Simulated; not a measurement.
# Compressing CdPd: a fit and a missing row

CdPd, P4/mmm, a = 3.000 Å, c = 3.659 Å. The structure is a COD entry; whether it is the stable form wasn't checked. The program: PBEsol, PAW, 420 eV, Γ-centred 14×14×12 mesh on 2 atoms, Gaussian smearing 0.10 eV; no spin polarisation. Shape and atoms are relaxed at each volume; pressure is positive in compression.

| V (Å³/atom) | P (GPa) |
| --- | --- |
| 14.491 | ? |
| 14.985 | 16.81 |
| 15.479 | 10.11 |
| 15.973 | 4.58 |
| 16.467 | 0.00 |
| 16.961 | -3.77 |
| 17.455 | -6.87 |
| 18.114 | -10.16 |

Q: Take V0 = 16.467 Å³/atom, fit the third-order Birch–Murnaghan form to the other rows, and predict the missing pressure.

A: With the Eulerian strain f = ½[(V0/V)^(2/3) − 1] and y = P/[3f(1 + 2f)^(5/2)], the form is the line y = B0 + 1.5 B0 (B0′ − 4) f. Rows (f, y): 0.03245, 147.6; 0.02106, 144.3; 0.01026, 141.4; -0.00976, 135.3; -0.01905, 132.5; -0.03079, 128.9. Means f = 0.0006950, y = 138.33; Σ(Δf)² = 0.003005, ΣΔfΔy = 0.8890; the slope is their ratio. y = 138.1 + 295.8 f GPa, so B0 = 138.1 GPa and B0′ = 4 + 2 × (295.8)/(3 × 138.1) = 5.43. At V = 14.491, f = 0.04448, y = 151.26 and P = 24.98 GPa. The run gave 24.92 GPa, so the fit is 0.06 GPa too high, a small miss on the scale of the series.

Wall time of the runs with 2 atoms in the input, where recorded: PBEsol fixed-volume relaxation (7 runs), 11 to 25 s each; PBEsol cell relaxation, 66 s. They ran on one thread of Arm Neoverse V1 or Intel Xeon 6975P-C (Granite Rapids). The times give a sense of scale, and aren't a controlled comparison. The hosts were shared, and the program was a development build.
